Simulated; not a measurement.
C2F6 on the (010) surface of P, space group Cmce (No. 64) (top face towards +c; held atoms: 1, 2, 3, 4, 5, 6, 7, 8), one molecule per 55.4 Å². Starting structure (flat, lowest atom F over a bridge P-P site; the molecule's atoms stand last):

```yaml
crystal:
  lattice:
    - [6.64505, 0.00000, 0.00000]
    - [0.00000, 8.33373, 0.00000]
    - [0.00000, 0.00000, 22.59105]
  atoms:
    - { symbol: P, position: [0.25000, 0.46405, 0.35412] }
    - { symbol: P, position: [0.25000, 0.96405, 0.35412] }
    - { symbol: P, position: [0.75000, 0.46405, 0.35412] }
    - { symbol: P, position: [0.75000, 0.96405, 0.35412] }
    - { symbol: P, position: [0.50000, 0.28595, 0.35412] }
    - { symbol: P, position: [0.50000, 0.78595, 0.35412] }
    - { symbol: P, position: [0.00000, 0.28595, 0.35412] }
    - { symbol: P, position: [0.00000, 0.78595, 0.35412] }
    - { symbol: P, position: [0.75000, 0.03641, 0.44932] }
    - { symbol: P, position: [0.75000, 0.53641, 0.44932] }
    - { symbol: P, position: [0.25000, 0.03641, 0.44932] }
    - { symbol: P, position: [0.25000, 0.53641, 0.44932] }
    - { symbol: P, position: [0.50000, 0.21359, 0.44932] }
    - { symbol: P, position: [0.50000, 0.71359, 0.44932] }
    - { symbol: P, position: [0.00000, 0.21359, 0.44932] }
    - { symbol: P, position: [0.00000, 0.71359, 0.44932] }
    - { symbol: F, position: [0.00000, 0.03641, 0.54051] }
    - { symbol: C, position: [0.07965, 0.08528, 0.59412] }
    - { symbol: F, position: [0.99315, 0.99642, 0.63915] }
    - { symbol: F, position: [0.03587, 0.24586, 0.60272] }
    - { symbol: C, position: [0.30697, 0.06052, 0.59412] }
    - { symbol: F, position: [0.35074, 0.89994, 0.58553] }
    - { symbol: F, position: [0.39347, 0.14938, 0.54910] }
    - { symbol: F, position: [0.38661, 0.10940, 0.64775] }
```

All numbers below come from DFT PBE+D3(BJ), scalar-relativistic, plane waves, PAW. Plane waves to 420 eV, a k mesh through Γ of 3×3×1 on the computed 24-atom cell and Gaussian smearing (0.10 eV); no spin polarisation. A dipole correction removes the field between periodic images along c.

E_ads is per molecule, from the clean relaxed slab and the free relaxed molecule; negative means bound; no zero-point or thermal terms, forces under 0.04 eV/Å, and the free molecule is spin-polarised where open-shell. Heights count from the highest slab atom.

Task: How strongly does it adsorb?

Result: -0.20 eV.

Task: Does the molecule survive, and how close does it come to the surface?

Result: It stays whole. Its lowest atom lies 3.19 Å over the highest slab atom; shortest contacts F–P 3.51 Å.

Task: How does the dipole along +c change?

Result: The dipole changes by +0.014 e·Å a cell.

Each end is the local minimum that its start leads to.

Wall time of the runs, where recorded: PBE+D3(BJ) single point (3 runs, 8 to 24 atoms), 4.5 to 12 s each on 4 threads; PBE+D3(BJ) cell relaxation (4 atoms), 1.7 min on one thread; PBE+D3(BJ) relaxation (5 runs, 8 to 24 atoms), 20 s to 6.9 min each on 2 to 4 threads. They ran on various Arm Neoverse and Intel Xeon processors. Launch command of the longest: `dft run input.yaml --threads 4 --pin off --max-ram 10240MiB --backend cpu --events-out ev --progress --plain --runs-dir out`. This isn't a like-for-like benchmark. The hosts were shared with other jobs. The program was a development build.
